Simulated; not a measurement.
# How far is this Be2CdS from the hull?

These are results of DFT PBE, scalar-relativistic, plane waves, PAW, not measurements. Settings: cutoff 420 eV, Γ-centred meshes spaced at most about 0.3 Å⁻¹, and about 0.25 Å⁻¹ or finer for metals (2π included), Gaussian smearing. No spin polarisation.

Formation energies are uncorrected and refer to the elements' standard structures at the same level.

These are static total energies at zero pressure. The reference form of S is held partly by dispersion forces, which this level lacks.

The competitors are the elements and 4 reference phases of this chemical system (from databases or known types: BeS, Cd2S, CdS, CdS2), relaxed at the same level; other known phases may be missing.

The candidate was reached from: Ga2BiAs type (P-4m2).

```
Be Cd S
1.0
     3.21571    0.00000    0.00000
     0.00000    3.21571    0.00000
     0.00000    0.00000    6.71700
Be Cd S
2 1 1
Direct
  0.50000 0.00000 0.68561
  0.00000 0.50000 0.31439
  0.00000 0.00000 0.00000
  0.50000 0.50000 0.50000
```

Question: Where does it stand against these competitors?

Answer: Not stable. Its formation energy is -0.027 eV/atom. The lowest competing mixture at this composition is this:

```tsv
phase	space group	source	share of atoms	ΔE_f (eV/atom)
Be	-	element	0.2500	0.000
Cd	-	element	0.2500	-0.0060
BeS	F-43m (No. 216)	COD	0.5000	-1.070
```

The lowest database cell of Cd (-0.0060) lies slightly below the reference, hence the non-zero entry.

The mixture lies at -0.536 eV/atom, and the candidate lies 0.51 eV/atom above it. The candidate matches no cell in the subsets of the Crystallography Open Database and the Materials Project at hand. A phase this far over the hull is unlikely to be made.
